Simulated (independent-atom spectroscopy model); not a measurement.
# Ba₂LiCu₃O₆: ion backscattering

Material: Ba₂LiCu₃O₆, density 5.501 g/cm³ (from a DFT-relaxed cell). Calculated for a thin film: kinematic factor at the mean atomic weight, Rutherford cross section in the laboratory frame with L'Ecuyer screening, area = atoms × cross section. Energy loss, isotope splitting and nuclear resonances are left out, resolution is ideal, and atoms about as light as the ion give no peak.

Input settings:

```yaml
task: "rbs"
elements: ["Ba", "Li", "Cu", "O"]
counts: [2, 1, 3, 6]
density: 5.501   # g/cm^3
ion: "He"
ion_energy: 1.0   # MeV
scattering_angle: 165   # deg
```

Conditions: 1 MeV ⁴He ions, scattering angle 165°.

| energy (keV) | assignment | relative intensity | kinematic factor | cross section (b/sr) |
| --- | --- | --- | --- | --- |
| 75 | Li | 0.067 | 0.0750 | 0.0220 |
| 366 | O | 5.5 | 0.3659 | 0.302 |
| 780 | Cu | 40.5 | 0.7804 | 4.44 |
| 892 | Ba | 100.0 | 0.8917 | 16.4 |
